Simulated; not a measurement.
**Ni4Ru: relaxation step by step**

Recipe of this trial structure of Ni4Ru: random cell by space group and Wyckoff sites (P6/mmm, No. 191). Its size is a rough estimate.

```
Ni Ru
1.0
     4.06922    0.00000    0.00000
    -2.03461    3.52405    0.00000
     0.00000    0.00000    4.07184
Ni Ru
4 1
Cartesian
  2.0346 0.0000 0.0000
  -1.0173 1.7620 0.0000
  1.0173 1.7620 0.0000
  0.0000 0.0000 0.0000
  0.0000 0.0000 2.0359
```

Computed with DFT PBE, scalar-relativistic, plane waves, PAW. Cutoff 420 eV, Gaussian smearing, Γ-centred meshes. Cell and atoms relax first on a coarse mesh and then on a finer one. In between, the cell is made exact in the group found at 0.06 Å. In metals the finer mesh still leaves noise of several meV/atom or more. The steps can't lower the symmetry of their start. Collinear spin, starting moments Ni 2.0 (×4) μB.

Steps on the 6×6×4 mesh (5 atoms, 9 steps). The free energy counts from the last step; the plane-wave basis is renewed at times, which shifts energy and pressure.

| step | ΔF (meV/atom) | V (Å³/atom) | P (GPa) |
| --- | --- | --- | --- |
| 1 | 1283.8 | 11.68 | 103.16 |
| 2 | 516.2 | 13.21 | 51.23 |
| 3 | 141.0 | 14.94 | 17.97 |
| 4 | 64.8 | 16.06 | 3.05 |
| 5 | 62.0 | 16.31 | 0.14 |
| 6 | 14.0 | 16.31 | 5.60 |
| 7 | 1.7 | 16.84 | 1.82 |
| 8 | 0.2 | 17.13 | 0.06 |
| 9 | 0.0 | 17.13 | -0.02 |

The relaxed structure, after a last relaxation on the converged mesh:

```yaml
crystal:
  lattice:
    - [4.70171, 0.00000, 0.00000]
    - [-2.35085, 4.07180, 0.00000]
    - [0.00000, 0.00000, 4.45973]
  atoms:
    - { symbol: Ni, position: [0.50000, 0.00000, 0.00000] }
    - { symbol: Ni, position: [0.00000, 0.50000, 0.00000] }
    - { symbol: Ni, position: [0.50000, 0.50000, 0.00000] }
    - { symbol: Ni, position: [0.00000, 0.00000, 0.00000] }
    - { symbol: Ru, position: [0.00000, 0.00000, 0.50000] }
```

The symmetry stays P6/mmm (No. 191). The volume per atom grows by 46.2 %, from 11.7 to 17.1 Å³. The shortest distance goes from 2.03 Å (Ni–Ru and Ni–Ni) to 2.23 Å (Ni–Ru). The energy falls by about 1.3 eV/atom (the start's value is from the coarse mesh). Ni on a site of symmetry mmm is surrounded by 6 Ni at 2.35 Å; Ni on a site of symmetry 6/mmm has 2 Ru at 2.23 Å and 6 Ni at 2.35 Å; Ru has 2 Ni at 2.23 Å.

For Ni4Ru, the volume per atom is 17.08 Å³ and the density is 6.53 g/cm³. The energy over the elements is +1.19 eV/atom, the gap on the 12×12×8 mesh of the 5-atom cell is 0 eV (a metal) and the net moment per atom is 1.00 μB. The moment by site is Ni 0.8 (×4); Ru 1.7 μB.

Energies over the elements count from the elements' standard structures at the same level, with no fitted energy shifts.

The last run used collinear spin and Gaussian smearing of 0.10 eV. The magnetic state reached may not be the lowest. Symmetry constrained the relaxation, so the result can be a saddle point. In all, the 3 runs took 7 min on 1 thread of Arm Neoverse V2, on a shared host. Site moments count only spheres around the atoms; the net moment includes the space between them.
